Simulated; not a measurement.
The relaxed structure here is a generated cell of Si2W: the first start was made by placing the elements on the sites of a structure type, and the end was not matched to a known phase here, so it may be hypothetical. Known forms of Si2W include space group No. 139.

One stationary structure of Si$_{2}$W. Method: r2SCAN (plane waves to 500 eV, PAW, scalar-relativistic).

```xyz
6
Lattice="6.5136 0.0000 0.0000 0.0000 6.5136 0.0000 0.0000 0.0000 2.7253" Properties=species:S:1:pos:R:3 pbc="T T T"
W      3.2568     3.2568     1.3626
W      0.0000     0.0000     0.0000
Si     5.0225     5.0225     1.3626
Si     1.7657     4.7478     0.0000
Si     4.7478     1.7657     0.0000
Si     1.4910     1.4910     1.3626
```

Q: Find the space group and the Wyckoff positions (tolerance 0.01 Å).

A: Space group P4₂/mnm (No. 136); a = b = 6.5136 Å, c = 2.7253 Å, α = β = γ = 90.00°

```
atom  site  symmetry       x       y       z
----  ----  --------  ------  ------  ------
W       2a      m.mm  0.0000  0.0000  0.0000
Si      4g      m.2m  0.2289  0.2289  0.5000
```

Q: Give the shortest distances between elements (the closest pairs, up to four, under 3.6 Å).

A: Si–W 2.50 Å; W–W 2.73 Å; Si–Si 2.73 Å.

| Property | Value |
|---|---|
| Volume per atom | 19.27 Å³ |
| Band gap | no gap (metallic) |
| Density of states at the Fermi level | about 0.66 states/eV/atom (0.05 eV Fermi–Dirac broadening, 7×7×17 k-mesh) |

The run was made without spin polarisation, so magnetism was not tested.

The run could not lower the symmetry of its start; a shaken copy of this end point relaxes with r2SCAN to C2/m (No. 12), 0.40 eV/atom lower.
